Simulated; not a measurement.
**Convergence notes, G0W0 on Ga2AsP (R3m)**

A 4-atom cell of Ga2AsP (R3m) from a materials database, relaxed with r2SCAN; one-shot G0W0 without spin-orbit coupling. (Simulation; spin polarisation is off.)

Space group R3m:H (No. 160). a = 3.930 Å, b = 3.930 Å, c = 19.260 Å, α = 90.00°, β = 90.00°, γ = 120.00°

| atom | site | symmetry | x | y | z |
| --- | --- | --- | --- | --- | --- |
| Ga | 3a | 3m | 0.0000 | 0.0000 | 0.0024 |
| Ga | 3a | 3m | 0.3333 | 0.6667 | 0.1642 |
| P | 3a | 3m | 0.3333 | 0.6667 | 0.0416 |
| As | 3a | 3m | 0.6667 | 0.3333 | 0.2085 |

Gaps are read over the mesh points alone. G0W0 values are finite-basis, finite-mesh values.
```json
{"start": "r2SCAN", "potentials": "PAW", "frequency model": "contour deformation", "mesh": "4×4×4", "empty bands": "139", "screening cutoff (eV)": "80", "Kohn-Sham gap (eV)": "1.46", "G0W0 gap (eV)": "1.92", "rough cost": "2.4 core-minutes"}
{"start": "r2SCAN", "potentials": "PAW", "frequency model": "contour deformation", "mesh": "4×4×4", "empty bands": "322", "screening cutoff (eV)": "140", "Kohn-Sham gap (eV)": "1.46", "G0W0 gap (eV)": "1.95", "rough cost": "9 core-minutes"}
{"start": "r2SCAN", "potentials": "PAW", "frequency model": "contour deformation", "mesh": "4×4×4", "empty bands": "593", "screening cutoff (eV)": "210", "Kohn-Sham gap (eV)": "1.46", "G0W0 gap (eV)": "1.89", "rough cost": "40 core-minutes"}
{"start": "HSE06", "potentials": "PAW", "frequency model": "contour deformation", "mesh": "4×4×4", "empty bands": "322", "screening cutoff (eV)": "140", "Kohn-Sham gap (eV)": "1.89", "G0W0 gap (eV)": "2.16", "rough cost": "13 core-minutes"}
{"start": "LDA", "potentials": "PAW", "frequency model": "contour deformation", "mesh": "4×4×4", "empty bands": "322", "screening cutoff (eV)": "140", "Kohn-Sham gap (eV)": "0.78", "G0W0 gap (eV)": "1.66", "rough cost": "8 core-minutes"}
{"start": "PBE", "potentials": "PAW", "frequency model": "contour deformation", "mesh": "4×4×4", "empty bands": "322", "screening cutoff (eV)": "140", "Kohn-Sham gap (eV)": "0.99", "G0W0 gap (eV)": "1.79", "rough cost": "8 core-minutes"}
{"start": "r2SCAN", "potentials": "PAW", "frequency model": "Godby-Needs pole", "mesh": "4×4×4", "empty bands": "322", "screening cutoff (eV)": "140", "Kohn-Sham gap (eV)": "1.46", "G0W0 gap (eV)": "1.93", "rough cost": "8 core-minutes"}
{"start": "r2SCAN", "potentials": "PAW", "frequency model": "contour deformation", "mesh": "6×6×6", "empty bands": "139", "screening cutoff (eV)": "80", "Kohn-Sham gap (eV)": "1.46", "G0W0 gap (eV)": "1.95", "rough cost": "19 core-minutes"}
```

The quasiparticle gap on this mesh is 1.89 eV (direct at Γ), against 1.46 eV from r2SCAN: +0.43 eV. Renormalisation factors Z lie between 0.76 and 0.80.

Raising bands and cutoff together moves the gap by +0.03 eV (80 to 140 eV), then -0.06 eV (140 to 210 eV); the last step is still large, so the basis limit isn't reached. Starting from HSE06 (1.89 eV against r2SCAN's 1.46 eV) gives 2.16 eV, +0.21 eV from G0W0@r2SCAN at the same screening cutoff. Starting from LDA (0.78 eV against r2SCAN's 1.46 eV) gives 1.66 eV, -0.29 eV from G0W0@r2SCAN at the same screening cutoff. Starting from PBE (0.99 eV against r2SCAN's 1.46 eV) gives 1.79 eV, -0.16 eV from G0W0@r2SCAN at the same screening cutoff. The Godby-Needs plasmon pole differs from contour deformation by -0.02 eV. A 6×6×6 mesh in place of 4×4×4 changes the opening over r2SCAN by +0.02 eV (the gap on the mesh by +0.03 eV). r2SCAN runs take a wave cutoff of 500 eV.

With a shallow d shell on the cation, G0W0 converges slowly in bands and cutoff, so these values are in doubt.

Hardware used for the timed runs behind this: 2 threads of Intel Xeon Platinum 8488C (Sapphire Rapids). The hosts were shared with other jobs. The program was a development build.
